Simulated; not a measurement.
BeS:
Space group F-43m (No. 216); a = 4.838 Å, b = 4.838 Å, c = 4.838 Å, α = 90.00°, β = 90.00°, γ = 90.00°

```tsv
atom	site	symmetry	x	y	z
Be	4a	-43m	0.0000	0.0000	0.0000
S	4d	-43m	0.7500	0.7500	0.7500
```
(The calculation used a cell of 2 atoms; values per cell refer to that cell.)

Relaxed with PBEsol.

Decompose the optical modes at the zone centre into irreducible representations, and say which are infrared and Raman allowed.

Point group -43m: Γ_opt = T2. Infrared: T2. Raman: T2.

Assign frequencies (DFPT, plane-wave PAW PBEsol; without the LO–TO term).

T2 577 cm⁻¹.

The PBEsol relaxation kept the symmetry of its start.

Potentials: the earlier of the program's two PAW sets. The files were generated under PBE; for other functionals the program regenerates the frozen cores, and for LDA and PBEsol the local potential too.
